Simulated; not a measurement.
## AcO (rocksalt structure)

Computed with an electronic-structure code (plane waves, PAW, 600 eV cutoff): PBEsol, scalar-relativistic, no spin polarisation, 10×10×10 k-mesh, Gaussian smearing of 0.05 eV; PAW files: the program's generated set soft_2.

Space group Fm-3m (No. 225). a = 5.309 Å, b = 5.309 Å, c = 5.309 Å, α = 90.00°, β = 90.00°, γ = 90.00°
```tsv
atom	site	symmetry	x	y	z
Ac	4b	m-3m	0.5000	0.0000	0.0000
O	4a	m-3m	0.0000	0.0000	0.0000
```

The start was a prototype's sites filled with these elements, not a measured cell.

Problem. Which orbitals carry the states at the Fermi level, and how many states are there?

Solution. Within 0.1 eV of it: Ac 6d 66 %, Ac 5f 19 % (shares among the projected shells). The density of states at the Fermi level is about 1.1 states/eV per cell, averaged over 0.3 eV.

Density of states (tetrahedra, averaged over 0.3 eV; states/eV per cell of 2 atoms; energy in eV from the Fermi level; projections on Löwdin-orthogonalised atomic orbitals, summed over sites):

```tsv
E	total	O 2p	Ac 6d	Ac 5f	Ac 6p	Ac 7s
-6.70	0.00	0.00	0.00	0.00	0.00	0.00
-6.40	0.19	0.11	0.05	0.00	0.00	0.02
-6.10	1.04	0.64	0.22	0.03	0.02	0.09
-5.80	2.44	1.66	0.43	0.12	0.04	0.15
-5.50	3.19	2.32	0.58	0.12	0.06	0.08
-5.20	2.53	1.88	0.39	0.10	0.08	0.04
-4.90	2.42	1.83	0.30	0.11	0.12	0.03
-4.60	2.92	2.27	0.26	0.17	0.18	0.02
-4.30	2.66	2.09	0.20	0.13	0.21	0.01
-4.00	1.79	1.43	0.11	0.05	0.17	0.01
-3.70	0.73	0.61	0.03	0.00	0.08	0.00
-3.40	0.10	0.09	0.00	0.00	0.01	0.00
-3.10	0.00	0.00	0.00	0.00	0.00	0.00
-2.80	0.00	0.00	0.00	0.00	0.00	0.00
-2.50	0.00	0.00	0.00	0.00	0.00	0.00
-2.20	0.05	0.00	0.05	0.00	0.00	0.00
-1.90	0.19	0.00	0.18	0.01	0.00	0.00
-1.60	0.28	0.01	0.26	0.02	0.00	0.00
-1.30	0.37	0.01	0.32	0.03	0.00	0.00
-1.00	0.45	0.02	0.37	0.05	0.01	0.00
-0.70	0.54	0.02	0.43	0.07	0.01	0.00
-0.40	0.67	0.03	0.50	0.11	0.01	0.01
-0.10	0.93	0.06	0.63	0.17	0.02	0.03
0.20	1.12	0.09	0.73	0.23	0.02	0.02
0.50	0.97	0.10	0.60	0.18	0.02	0.04
0.80	0.84	0.12	0.46	0.14	0.02	0.05
1.10	0.83	0.15	0.44	0.11	0.02	0.06
1.40	0.80	0.07	0.46	0.12	0.02	0.08
1.70	1.08	0.08	0.62	0.21	0.03	0.09
2.00	1.40	0.12	0.76	0.30	0.04	0.11
```

The calculation's cell holds 27 valence electrons, an odd number. Without magnetic order each band takes two, so one stays part-filled and the crystal must be a metal. A formal count (Ac³⁺, O²⁻) leaves 1 electron a formula unit beyond the anions' closed shells. It goes into the bands above the anion p states, which fits the metal found.

 Scalar-relativistic only: spin–orbit splittings of the heavy atoms' levels are missing. Spin polarisation wasn't tried.

A run of the PBEsol single point behind this (2 atoms in its input) took 3.9 s (wall time) on 4 threads (processor not recorded). The program was a development build.
